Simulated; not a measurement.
An elastic tensor (GPa, Voigt order, standard axes) from DFT-PBEsol with PAW potentials:

```
      1     2     3     4     5     6
-  ----  ----  ----  ----  ----  ----
1   188   102  81.4   0.0   0.0   0.0
2   102   188  81.4   0.0   0.0   0.0
3  81.4  81.4   171   0.0   0.0   0.0
4   0.0   0.0   0.0  49.1   0.0   0.0
5   0.0   0.0   0.0   0.0  49.1   0.0
6   0.0   0.0   0.0   0.0   0.0  43.2
```

Problem. Pick the material that matches.
A. MgO, P3m1 (Pearson symbol hP12)
B. ZnInGaO4, R3m (Pearson symbol hR7)
C. Mg, 9R (Sm type)
D. NiO, nearly rock salt

Solution. A, MgO, P3m1 (Pearson symbol hP12)

The first step of the workflow began from a Materials Project structure, measured or hypothetical; the Crystallography Open Database copy checked does not list it. It is not the phase usual at ambient conditions (space group No. 225). The cell was relaxed with PBEsol under the symmetry of its start; whether a distortion lowers the energy is not shown.

Potentials: the earlier of the program's two PAW sets. The files were generated under PBE; for other functionals the program regenerates the frozen cores, and for LDA and PBEsol the local potential too.
